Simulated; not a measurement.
Ba2HfO4 in space group I4/mmm (No. 139; Ba on 4e, Hf on 2a, O on 4c, O on 4e) under volume change, the unnamed program at the PBEsol level (PAW), shape and atoms relaxed at each volume.

```csv
V (Å³/atom),E − E(relaxed) (meV/atom),P (GPa),gap on the k-mesh (eV)
14.904,60.3,14.37,3.25
15.395,25.2,8.72,3.30
15.887,5.9,3.98,3.34
16.378,0.0,0.00,3.38
16.869,5.2,-3.32,3.39
17.361,19.7,-6.02,3.39
17.852,41.5,-8.15,3.37
```

Question: What does a third-order Birch–Murnaghan fit give for V₀, B₀ and B′?

Answer: V₀ = 16.38 Å³/atom, B₀ = 119 GPa, B′ = 5.2.

The first step of the workflow began from a Materials Project structure, measured or hypothetical; the Crystallography Open Database copy checked does not list it. Its standing as an ambient phase is unchecked. The PBEsol relaxation kept the symmetry of its start; whether a distortion lowers the energy is not shown. The run is not spin-polarised. Spin–orbit coupling is left out wherever it is not named.

Potentials: the later of the program's two PAW sets.
